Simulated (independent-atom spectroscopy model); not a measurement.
**Simulated characterisation of NbN**

Density 8.47 g/cm³ (nominal value); formula mass 107 g/mol; mass fractions Nb 86.9 %, N 13.1 %.

**Core-loss edges.** Simulated for a thin specimen: atoms × partial cross section (first Born approximation, Dirac-Hartree-Slater continuum), single scattering, no white lines or giant resonances. Listed are K, p, d and f edges from 35 to 3200 eV; where a pair is split by more than 0.35 of the window only the lower edge is given, and overlap of windows is ignored.

Conditions: 300 keV beam, collection semi-angle 20 mrad, window 50 eV.

```
edge (eV)  assignment  relative intensity  cross section (b)
      202     Nb M4,5               100.0              11400
      361     Nb M2,3                17.5               2000
      402         N K                14.5               1660
     2371       Nb L3                0.51               57.7
```

**X-ray optical constants.** Calculated from Henke scattering factors for independent atoms, n = 1 − δ + iβ; rough below about 100 eV and near edges. The attenuation length counts photoabsorption alone, and no critical angle is given where β exceeds 0.3 δ.

| hν (eV) | δ | β | attenuation length (μm) | critical angle (°) |
| --- | --- | --- | --- | --- |
| 91.84 | 7.117e-02 | 1.039e-02 | 0.103 | 21.6 |
| 198 | 9.756e-03 | 2.238e-03 | 0.223 | 8.00 |
| 392.4 | 4.112e-03 | 4.907e-03 | 0.0512 | – |
| 508 | 3.868e-03 | 3.133e-03 | 0.0620 | – |
| 524.9 | 3.754e-03 | 2.929e-03 | 0.0642 | – |
| 542 | 3.703e-03 | 2.701e-03 | 0.0674 | – |
| 1486.7 | 6.222e-04 | 9.836e-05 | 0.675 | 2.02 |
| 1620 | 5.189e-04 | 7.288e-05 | 0.836 | 1.85 |
| 5414.7 | 5.412e-05 | 5.579e-06 | 3.27 | 0.596 |
| 12398.4 | 1.010e-05 | 2.503e-07 | 31.8 | 0.258 |
| 17479.3 | 4.942e-06 | 6.869e-08 | 82.2 | 0.180 |

The total electron density is 2.29 per Å³.

**Photoelectron survey.** Simulated without chemical shifts from Dirac-Slater cross sections, dipole angular factors and TPP-2M paths; analyser transmission is flat. The TPP-2M gap parameter is set to 0, which shortens the paths if the solid is an insulator. Listed are full shells bound by more than 14 eV, with kinetic energy above 150 eV and area above 1 % of the strongest (a doublet is listed only if both partners pass the cuts on binding and kinetic energy, and then whole if its stronger partner passes 1 %); Auger lines and the 2s levels of N, O and F are left out, and shallow levels are bands in real solids.

Conditions: photon energy 1253.6 eV, 90° between source and analyser.

| binding energy (eV) | assignment | relative intensity |
| --- | --- | --- |
| 30.8 | Nb 4p3/2 | 16.4 |
| 32.6 | Nb 4p1/2 | 8.4 |
| 56.4 | Nb 4s | 8.6 |
| 202.3 | Nb 3d5/2 | 100.0 |
| 205.0 | Nb 3d3/2 | 68.8 |
| 360.6 | Nb 3p3/2 | 92.4 |
| 376.1 | Nb 3p1/2 | 45.9 |
| 401.6 | N 1s | 35.5 |
| 466.6 | Nb 3s | 34.8 |

**Electron mean free paths.** Computed with TPP-2M (inelastic) and free-atom Dirac partial waves (elastic, transport); the effective attenuation length for overlayers is L = λ(1 − 0.738 ω) with albedo ω = λ/(λ + λ_tr). The TPP-2M gap parameter is set to 0, which shortens the paths if the solid is an insulator. Both formulas are extrapolated above 2 keV.

TPP-2M valence count per formula unit: 10; free-electron plasmon energy 25.6 eV.

| energy (eV) | inelastic λ (nm) | elastic (nm) | transport (nm) | albedo | attenuation length (nm) |
| --- | --- | --- | --- | --- | --- |
| 500 | 1.01 | 0.443 | 1.86 | 0.352 | 0.747 |
| 700 | 1.28 | 0.535 | 2.67 | 0.323 | 0.972 |
| 1410 | 2.15 | 0.803 | 6.33 | 0.253 | 1.75 |
| 3000 | 3.90 | 1.28 | 17.8 | 0.179 | 3.38 |
| 4550 | 5.47 | 1.69 | 32.9 | 0.143 | 4.89 |
| 5000 | 5.91 | 1.79 | 37.8 | 0.135 | 5.32 |
| 8000 | 8.74 | 2.48 | 77.9 | 0.101 | 8.09 |
| 10000 | 10.5 | 2.89 | 110 | 0.088 | 9.87 |

**X-ray fluorescence.** Calculated with the Sherman equation for a thick sample under monochromatic light: primary fluorescence only, ideal detector. Only a fixed set of main lines is modelled (Kα, Kβ; from Sc Lℓ, Lη, Lα, Lβ1-4,6,15, Lγ1-3; from Gd Mα and Mβ, which are rough), and Siegbahn partners within 80 eV are merged at their weighted mean. Lines under 1 keV or 0.3 % are left out.

Conditions: 22.163 keV photons, incidence 60°, take-off 40° from the surface.

```tsv
energy (keV)	assignment	relative intensity	depth (μm)
2.166	Nb Lα1,2	0.49	1.0
16.521	Nb Kα2	52.1	13
16.615	Nb Kα1	100.0	14
18.617	Nb Kβ1,3	27.6	15
18.952	Nb Kβ2	4.1	15
```

The depth is the 1/e sampling depth of each line in this geometry.

**Photon attenuation.** Calculated by the mixture rule from the Elam, Ravel and Sieber tables (narrow beam).

| hν (keV) | μ/ρ (cm²/g) | half-value layer (mm) | photo (%) | coherent (%) | incoherent (%) |
| --- | --- | --- | --- | --- | --- |
| 15 | 23.38 | 0.0350 | 94.3 | 5.3 | 0.4 |
| 17.48 | 15.42 | 0.0531 | 92.8 | 6.6 | 0.6 |
| 49.6 | 5.928 | 0.138 | 94.2 | 3.7 | 2.1 |
| 80 | 1.631 | 0.502 | 86.4 | 6.0 | 7.7 |
| 119 | 0.6064 | 1.35 | 72.4 | 8.0 | 19.7 |
| 122.1 | 0.5716 | 1.43 | 71.1 | 8.1 | 20.8 |
| 128 | 0.5140 | 1.59 | 68.8 | 8.2 | 22.9 |
| 140.5 | 0.4202 | 1.95 | 64.0 | 8.5 | 27.5 |
| 200 | 0.2199 | 3.72 | 43.2 | 8.5 | 48.3 |
| 356 | 0.1128 | 7.25 | 16.3 | 5.5 | 78.3 |

**Photoelectron survey.** Peak areas are calculated for a homogeneous solid (computed cross sections, dipole angular factors, TPP-2M paths, tabulated binding energies of the elements, no chemical shifts). The TPP-2M gap parameter is set to 0, which shortens the paths if the solid is an insulator. Listed are full shells bound by more than 14 eV, with kinetic energy above 150 eV and area above 1 % of the strongest (a doublet is listed only if both partners pass the cuts on binding and kinetic energy, and then whole if its stronger partner passes 1 %); Auger lines and the 2s levels of N, O and F are left out, and shallow levels are bands in real solids.

Conditions: photon energy 1253.6 eV, 60° between source and analyser.

```
binding energy (eV)  assignment  relative intensity
               30.8    Nb 4p3/2                15.4
               32.6    Nb 4p1/2                 7.9
               56.4       Nb 4s                 7.8
              202.3    Nb 3d5/2               100.0
              205.0    Nb 3d3/2                68.6
              360.6    Nb 3p3/2                87.6
              376.1    Nb 3p1/2                43.7
              401.6        N 1s                32.3
              466.6       Nb 3s                31.6
```

**Core-loss edges.** Calculated core-loss signals from Born partial cross sections, each subshell integrated from its own tabulated edge; fine structure, white lines and giant resonances are missing. Listed are K, p, d and f edges from 35 to 3200 eV; where a pair is split by more than 0.35 of the window only the lower edge is given, and overlap of windows is ignored.

Conditions: 80 keV beam, collection semi-angle 10 mrad, window 100 eV.

```csv
edge (eV),assignment,relative intensity,cross section (b)
202,"Nb M4,5",100.0,38700
361,"Nb M2,3",9.6,3720
402,N K,7.2,2790
2371,Nb L3,0.070,27.3
```
